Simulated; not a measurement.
MgO, first-principles data

MgO:
Space group Pm-3m (No. 221); a = b = c = 2.633 Å, α = β = γ = 90.00°

| atom | site | symmetry | x | y | z |
|---|---|---|---|---|---|
| Mg | 1a | m-3m | 0.0000 | 0.0000 | 0.0000 |
| O | 1b | m-3m | 0.5000 | 0.5000 | 0.5000 |

Space group Pm-3m (No. 221), CsCl type; conventional cell a = b = c = 2.6334 Å, α = β = γ = 90.00°.

Method: the unnamed program at the PBEsol level (PAW). Geometry: relaxed at this level of theory. Other levels are named where they apply.

### Cell and energy

```json
{
  "volume_per_atom": "9.13 Å³",
  "density": "3.66 g/cm³",
  "Formation energy from the elements (no fitted shifts)": "-2.00 eV/atom"
}
```

### Electronic structure

```json
{
  "band_gap": "2.47 eV (indirect)",
  "valence_band_maximum": "at M",
  "conduction_band_minimum": "at Γ",
  "smallest_direct_gap_on_the_standard_path": "3.48 eV",
  "electron_effective_mass": "0.27 mₑ (isotropic)",
  "Weight of the conduction-edge state by species (Voronoi cells)": "Mg 58 %, O 42 %",
  "hole_effective_mass": "0.48, 3.7, 3.7 mₑ (principal values)",
  "Weight of the valence-edge state by species (Voronoi cells)": "O 97 %, Mg 3 %",
  "HSE06 gap on the PBEsol cell": "4.08 eV"
}
```

### Mechanics

```json
{
 "Bulk modulus (Birch–Murnaghan fit)": "147 GPa",
 "Pressure derivative B′": "4.1",
 "Elastic constants (relaxed ions, GPa)": "C11 = 580, C12 = -69.0, C44 = -55.6",
 "mechanical_stability": "unstable (C has a negative eigenvalue)"
}
```

### Dielectric response

```json
{
  "Electronic dielectric constant ε∞ (DFPT)": "3.78",
  "Static dielectric constant ε0 (ions relaxed, cell fixed)": "84.4",
  "Born charges (a third of the trace)": "Mg +2.14, O -2.14 e"
}
```

### Phonons

```json
{
 "Highest zone-centre frequency (without LO–TO term)": "3.78 THz",
 "zone_centre_stability": "no imaginary mode at Γ",
 "dynamical_stability_on_the_path": "unstable, down to 331i cm⁻¹"
}
```

This is a known high-pressure phase of the composition, computed here at zero pressure and temperature. The PBEsol relaxation kept the symmetry of its start. The references are the lowest solids computed at this level, not always the standard phases (solids in place of the gases).

Potentials: the later of the program's two PAW sets.
